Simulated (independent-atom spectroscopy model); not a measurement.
Simulated characterisation of Ho₃Ni

Density 9.045 g/cm³ (from a DFT-relaxed cell); formula mass 554 g/mol; mass fractions Ho 89.4 %, Ni 10.6 %.

**Neutron scattering length density.** Calculated from tabulated bound coherent scattering lengths (real part) and cross sections, with absorption scaled as 1/v; nuclear scattering only. The tabulated length and coherent cross section of Ho come from different measurements.

Wavelength 4 Å.

```
Scattering length density                                : 3.51 × 10⁻⁶ Å⁻²
Critical q                                               : 0.0133 Å⁻¹
Absorption coefficient                                   : 4.35 cm⁻¹
Incoherent coefficient                                   : 0.0618 cm⁻¹
N × coherent cross section (no crystal structure)        : 0.369 cm⁻¹
1/e length, absorption and incoherent                    : 2.27 mm
X-ray scattering length density at Cu Kα (rₑNΣf₁, Henke) : 49.6 × 10⁻⁶ Å⁻²
```

**Ion backscattering.** Simulated ion backscattering from a thin film (Rutherford cross sections with L'Ecuyer screening, mean atomic weights, no energy loss or resonances); ideal resolution, and atoms about as light as the ion give no peak.

Conditions: 2 MeV ⁴He ions, scattering angle 160°.

```
energy (keV)  assignment  relative intensity  kinematic factor  cross section (b/sr)
        1534          Ni                 5.8            0.7672                  1.07
        1820          Ho               100.0            0.9101                  6.09
```
